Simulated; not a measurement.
Mg (space group R-3m)

```xyz
3
Lattice="1.5850 0.9151 7.7778 -1.5850 0.9151 7.7778 0.0000 -1.8302 7.7778" Properties=species:S:1:pos:R:3 pbc="T T T"
Mg     0.0000     0.0000     0.0000
Mg     0.0000     0.0000     5.1809
Mg     0.0000     0.0000    18.1525
```

E(V) scan at fixed shape, V₀ the volume above. The atoms relax within the cell's symmetry.

Computed with PBEsol (plane waves to 420 eV, PAW, scalar-relativistic). k mesh 17×17×17 (Γ-centred), Fermi-Dirac smearing 0.05 eV. The energy includes the smearing's −TS. Compression counts positive. With the shape held, the modulus is that of even scaling; a crystal free to change shape is softer. Mg was relaxed with its symmetry unable to fall. This structure of Mg comes from the Materials Project and wasn't matched to a measured cell, so whether it has been observed is unchecked; the measured ambient cells at hand have space group No. 194. ΔE is measured from the relaxed starting cell. The last digit holds for this mesh only.

```tsv
V (Å³/atom)	ΔE (meV/atom)
21.210	10.4
21.435	7.1
21.661	4.5
21.886	2.5
22.112	1.1
22.338	0.3
22.563	0.0
22.789	0.3
23.015	1.0
23.240	2.2
23.466	3.9
23.691	withheld
23.917	8.6
```

Q: Fit a third-order Birch-Murnaghan form (E₀, V₀, B₀, B₀′ free) to the given rows and predict ΔE at V = 23.691.

A: Least squares on the 12 given rows: ΔE = E₀ + (9V₀B₀/16)·y²·[2 + (B₀′ − 4)y], y = (V₀/V)^(2/3) − 1, with V₀ = 22.568 Å³/atom, B₀ = 37.15 GPa (160.2 GPa = 1 eV/Å³; the term in eV is multiplied by 1000), B₀′ = 3.40, E₀ = 0.01 meV/atom; root-mean-square residual 0.02 meV/atom. At 23.691 the fit gives 6.0 meV/atom; the calculation gives 6.0 meV/atom, the same to the digits shown. For the pressure the fit gives -1.7 GPa against the computed -1.6 GPa.

(Under strain, the slope of the energy per volume gives the stress and its curvature an elastic modulus.)
